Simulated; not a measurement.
# Calculated Mo-97 nuclear quadrupole resonance for Si2Mo

Cell: a COD entry.

```xyz
3
Lattice="-1.6000 1.6000 3.9305 1.6000 -1.6000 3.9305 1.6000 1.6000 -3.9305" Properties=species:S:1:pos:R:3 pbc="T T T"
Si    0.0000    0.0000    2.6177
Si    0.0000    0.0000    5.2433
Mo    0.0000    0.0000    0.0000
```

Atom numbers follow the list; atoms alike are taken as one site, whose name carries the number of the first.

The numbers come from a DFT calculation (PBE, plane waves and PAW, scalar-relativistic, 420 eV cutoff, Γ-centred 19×19×19 k-points, Fermi–Dirac smearing 0.02 eV).

Mo-97: I = 5/2, Q = 255.0 mb (year-2017 value). Static lattice, zero field.

Problem. The simulated lines lie at 5.37, 10.7 MHz. What are |C_Q|, η and |V_zz| at Mo?

Solution. For I = 5/2 and η = 0 the lines are 3|C_Q|/20 and twice that; η pulls their ratio below 2. Here |C_Q| = 35.8 MHz, η = 0.00 and |V_zz| = 5.80 × 10²¹ V/m². The calculation gives V_zz negative; the lines don't show the sign. The site has 10 Si at 2.62 Å.

An axis of threefold or higher order runs through Mo, so V_zz lies along it and η is zero.

The largest force is 0.3 eV/Å, so the atoms aren't at the calculated equilibrium and relaxing them would move these values. With no gap above 0.1 eV, as in a metal, the gradients can converge slowly in k. Without spin–orbit coupling (the program notes it for Mo) the gradients can shift by some per cent, and by up to a factor of two, as the program warns.

Timing: the run behind this (3 atoms in its input) needed 22 s of wall time on one thread of Arm Neoverse V1, with a peak memory of 0.55 GiB. Launch command: `dft run input.yaml --threads 1 --pin off --max-ram 3072MiB --backend cpu --events-out ev --progress --plain --runs-dir out`. The host was shared, and the program was a development build.
